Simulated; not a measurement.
A starting guess for C:

```yaml
crystal:
  lattice:
    - [0.00000, 1.77500, 1.77500]
    - [1.77500, 0.00000, 1.77500]
    - [1.77500, 1.77500, 0.00000]
  atoms:
    - { symbol: C, position: [0.75000, 0.75000, 0.75000] }
    - { symbol: C, position: [0.50000, 0.50000, 0.50000] }
```

**Question.** What pressure does plane-wave PAW r²SCAN find here?

**Answer.** 4.0 GPa.

**Question.** Cell and atoms are relaxed under the start's symmetry. What changes?

**Answer.** The volume grows by 0.9 % and the energy changes by -1 meV/atom; space group Fd-3m. Structure at the end of this first relaxation, on an 11×11×11 k-mesh:
```yaml
crystal:
  lattice:
    - [0.00000, 1.78012, 1.78012]
    - [1.78012, 0.00000, 1.78012]
    - [1.78012, 1.78012, 0.00000]
  atoms:
    - { symbol: C, position: [0.75000, 0.75000, 0.75000] }
    - { symbol: C, position: [0.50000, 0.50000, 0.50000] }
```

The r²SCAN relaxation kept the symmetry of its start.

Potentials: the later of the program's two PAW sets.
